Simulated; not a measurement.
Input:

EuCd:
```xyz
4
Lattice="3.9131 0.0000 0.0000 0.0000 3.9131 0.0000 0.0000 0.0000 7.8227" Properties=species:S:1:pos:R:3 pbc="T T T"
Eu     1.9565     1.9565     0.0000
Cd     0.0000     0.0000     5.8670
Eu     1.9565     1.9565     3.9113
Cd     0.0000     0.0000     1.9557
```
The run is spin-polarised.

This is the r²SCAN-relaxed structure.

Question: All from r²SCAN in a plane-wave PAW code, unless another level is named. Give the magnetic order.

Answer: antiferromagnetic.

The parent structure is of CsCl type (space group Pm-3m); the antiferromagnetic order doubles the cell along c and lowers the symmetry to P4/mmm. The workflow started from a Materials Project entry (that database holds measured and hypothetical structures alike); the Crystallography Open Database copy checked does not list it. Whether it is the stable phase at ambient conditions was not checked. Symmetry was held in the r²SCAN relaxation, as lowered by the spin order; its stability against distortions is not shown here. The final state is antiferromagnetic, chosen from 3 collinear starts compared on coarse meshes (ties went to the first, and starts can fall back to one state), not a proven ground state. The 4f shell is in the valence, and the state reached may lie above the lowest one. Other orbital occupations within this spin state were not tried. No Hubbard U is applied. Spin–orbit coupling is left out wherever it is not named.

Potentials: the later of the program's two PAW sets.
